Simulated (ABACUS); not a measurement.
Band structure of CdSe (F-43m, 2 atoms in the cell; from Materials Project mp-2691).

```
CELL_PARAMETERS angstrom
      0.00000     3.07027     3.07027
      3.07027     0.00000     3.07027
      3.07027     3.07027     0.00000
ATOMIC_POSITIONS crystal
  Cd 0.00000 0.00000 0.00000
  Se 0.75000 0.75000 0.75000
```

All values come from this method and carry its errors: ABACUS with LDA (PW92), numerical atomic orbitals DZP (confined pseudo-atomic orbitals; energy shift 0.01 Ry), PseudoDojo 0.4 standard norm-conserving LDA (tails mended) pseudopotentials.

Settings: basis = DZP numerical atomic orbitals, energy shift 0.01 Ry; KPT = Gamma 5 5 5 0 0 0; basis_type = lcao; dft_functional = PWLDA; ecutwfc = 100 Ry; smearing_method = fd; smearing_sigma = 0.000734986 Ry; potentials = PseudoDojo 0.4 standard norm-conserving LDA (tails mended); symmetry = 1; symmetry_prec = 1e-05; nbands = 24; ks_solver = scalapack_gvx; scf_nmax = 100; scf_thr = 1.0e-07.

The atom-centred basis is finite, which shifts total energies against plane waves. Forces and stress are left out: the polarisation orbitals used for some of these elements are too diffuse to give them reliably, and gaps can carry the same lack. The structure comes from a collection of computed structures, made at another level of theory; the collection holds predicted forms beside known ones.

Predict the gap along the standard path and the places of the band edges.

The gap along the path is 0.45 eV, direct at Γ to within 0.01 eV.

Points are given in units of this cell's reciprocal vectors. Levels in eV from the top of the valence band on the path, bands 15 to 19:
```csv
point,15,16,17,18,19
Γ (0 0 0),-7.46,0.00,0.00,0.00,0.45
X (0.5 0 0.5),-7.13,-4.01,-1.80,-1.80,3.45
W (0.5 0.25 0.75),-7.01,-3.93,-2.17,-2.16,5.21
K (0.375 0.375 0.75),-7.04,-3.97,-2.46,-1.46,3.99
L (0.5 0.5 0.5),-7.16,-4.35,-0.71,-0.71,2.42
U (0.625 0.25 0.625),-7.04,-3.97,-2.46,-1.46,3.99
```

Higher empty bands are left out: an atom-centred basis made for the valence describes them poorly.

The atomic orbitals were generated for these runs; they are not ABACUS's published sets and were checked against plane waves on a few crystals only.

“Tails mended”: in these copies of the files the far tail of each local potential was reset to the Coulomb form.
